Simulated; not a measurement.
# zincblende-structured RaS

Level of theory: DFT, LDA, scalar-relativistic, no spin polarisation; plane waves to 600 eV with PAW datasets, Γ-centred 8×8×8 mesh, 0.05 eV Gaussian smearing; PAW files: the program's generated set soft_2.

```
Ra S
1.0
     0.00000    3.53484    3.53484
     3.53484    0.00000    3.53484
     3.53484    3.53484    0.00000
Ra S
1 1
Direct
  0.00000 0.00000 0.00000
  0.25000 0.25000 0.25000
```

This is a trial structure: the heavier alkaline earths' oxides and chalcogenides take the rock-salt structure.

Elastic constants come from the stress of slightly strained cells with relaxed atoms, in GPa, Voigt order xx, yy, zz, yz, xz, xy in the Cartesian frame of the vectors above.

```
30.91 28.89 28.89  0.00  0.00  0.00
28.89 30.91 28.89  0.00  0.00  0.00
28.89 28.89 30.91  0.00  0.00  0.00
 0.00  0.00  0.00  5.62  0.00  0.00
 0.00  0.00  0.00  0.00  5.62  0.00
 0.00  0.00  0.00  0.00  0.00  5.62
```

**Question.** Work out the Voigt, Reuss and Hill moduli.

**Answer.** Voigt: K = (C11 + C22 + C33 + 2(C12 + C13 + C23))/9 = 30 GPa, G = (C11 + C22 + C33 − C12 − C13 − C23 + 3(C44 + C55 + C66))/15 = 3.8 GPa. Reuss, from the compliances S = C⁻¹: K = 30 GPa, G = 2.0 GPa. Hill means: K = 30 GPa, G = 2.9 GPa.

**Question.** And Young's modulus, Poisson's ratio, Pugh's ratio and the anisotropy?

**Answer.** E = 9KG/(3K + G) = 8.4 GPa, ν = (3K − 2G)/(6K + 2G) = 0.45, K/G = 10.26 (over the 1.75 that Pugh's rule, made for metals, takes as the line between brittle and ductile), universal anisotropy index 5G_V/G_R + K_V/K_R − 6 = 4.5. The eigenvalues of C are 2.0, 2.0, 5.6, 5.6, 5.6, 89 GPa, all positive.

**Question.** What sound velocities and Debye temperature follow for a polycrystal?

**Answer.** With a density of 4.851 g/cm³ (mean mass 129.0 u, 44.17 Å³/atom), K = 29.56 and G = 2.88 GPa from the unrounded constants, v_l = √((K + 4G/3)/ρ) = 2620 m/s and v_t = √(G/ρ) = 770 m/s. The mean [(1/v_l³ + 2/v_t³)/3]^(−1/3) is 880 m/s, and θ_D = (ħ/k_B)(6π²/V)^(1/3) v_m ≈ 74 K, with V the volume an atom. This is the low-temperature, elastic estimate.

For a cubic crystal three numbers say it all: C11 = 30.9, C12 = 28.9, C44 = 5.6 GPa. K = (C11 + 2C12)/3 = 29.6 GPa. The two shear moduli are C44 and C′ = (C11 − C12)/2 = 1.0 GPa, so Zener's ratio C44/C′ is 5.54: the crystal is stiffest along ⟨111⟩ and softest along ⟨100⟩. The Cauchy pressure C12 − C44 is 23 GPa; pair forces would make it zero if every atom sat on a centre of inversion, which isn't so here, so internal relaxation also enters.

The equation of state, an independent route, gives B0 = 30 GPa, against 30 GPa here.

It took of the order of 5 core-minutes on a shared host.

 Scalar-relativistic only: spin–orbit splittings of the heavy atoms' levels are missing.
